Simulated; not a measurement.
**Formation energy of RaSn (CsCl-type structure)**

Level of theory: DFT, PBEsol, scalar-relativistic, no spin polarisation; plane waves to 600 eV with PAW datasets, 8×8×8 k-mesh, Gaussian smearing of 0.05 eV. The datasets are the program's generated set soft_2.

The cell came from substitution into a structure type; no database entry of this phase was matched, which doesn't show that none exists.

It takes space group Pm-3m (No. 221, cubic). The conventional cell has a = 4.279 Å, b = 4.279 Å, c = 4.279 Å, α = 90.00°, β = 90.00°, γ = 90.00°. Around Ra (site symmetry m-3m) lie 8 Sn at 3.71 Å. Around Sn (site symmetry m-3m) lie 8 Ra at 3.71 Å. (Neighbours are counted to 15 % beyond the shortest distance.)

The elements were computed in their standard states with the same datasets, cutoff and functional (metals past bismuth relaxed, though not below 94.5 % of their measured volumes, the rest of the way estimated from pressure and bulk modulus). Tin is taken as white (β) tin. Total energies depend on the potentials used, so only differences within one code and one set of settings carry meaning.

Energy of the relaxed cell (2 atoms, smearing extrapolated to zero): -21135.994 eV. Elements, in eV/atom: Ra -15185.392, Sn -5949.784.

**Question.** What is the formation energy?

**Answer.** [-21135.994 − (1 × -15185.392 + 1 × -5949.784)] / 2 = -0.41 eV/atom, or -40 kJ per mole of atoms.

The value is for 0 K, without zero-point energy. A negative value shows stability against the elements alone, not against other compounds or structures.

No spin–orbit coupling, a notable omission for heavy elements.

Time and hardware: 5 of the runs behind this (PBEsol single point; inputs of 2 atoms) took 1.5 to 4.3 s of wall time each (median 1.6 s), on 4 threads (processor not recorded). The program was a development build.
